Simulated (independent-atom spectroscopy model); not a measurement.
## Neutron scattering length density of Zr₅Sn₄

Material: Zr₅Sn₄, density 7.692 g/cm³ (from a DFT-relaxed cell). Calculated from tabulated bound coherent scattering lengths (real part) and cross sections, with absorption scaled as 1/v; nuclear scattering only.

Wavelength 2.5 Å.

- Scattering length density: 3.02 × 10⁻⁶ Å⁻²
- Critical q: 0.0123 Å⁻¹
- Absorption coefficient: 0.0237 cm⁻¹
- Incoherent coefficient: 0.000936 cm⁻¹
- N × coherent cross section (no crystal structure): 0.257 cm⁻¹
- 1/e length, absorption and incoherent: 405 mm
- X-ray scattering length density at Cu Kα (rₑNΣf₁, Henke): 56.0 × 10⁻⁶ Å⁻²
